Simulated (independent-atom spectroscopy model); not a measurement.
Simulated: angle-resolved photoelectron peak ratio of a uniform film on a substrate, with effective attenuation lengths from TPP-2M inelastic mean free paths (nominal band gaps) corrected for elastic scattering by the single-scattering albedo, Dirac-Hartree-Slater cross sections, magic-angle geometry in the dipole approximation. Angles are from the surface normal. Film Ag (9.43 g/cm³) on MgO (3.58 g/cm³), photon energy 5414.7 eV, peaks Ag 2p3/2 (film) and Mg 1s (substrate).

Attenuation lengths: 2.24 nm for the film peak in the film, 4.12 nm for the substrate peak in the film and 7.19 nm in the substrate.

Problem. The model is R = R∞·[1 − exp(−d/(L_f cos θ))]/exp(−d/(L_s cos θ)), with L_f and L_s the lengths of the film and substrate peaks in the film, and R∞ = 2.841 the ratio of the two bulk signals. How thick is the film?

| emission angle (°) | film/substrate ratio |
| --- | --- |
| 0 | 5.84 |
| 10 | 5.96 |
| 20 | 6.34 |
| 30 | 7.09 |
| 40 | 8.45 |
| 45 | 9.53 |
| 50 | 11.1 |
| 55 | 13.5 |

Solution. d = 3.8 nm. At normal emission 1 − exp(−d/L_f) = 0.817 and exp(−d/L_s) = 0.397, which gives R ≈ 5.84.
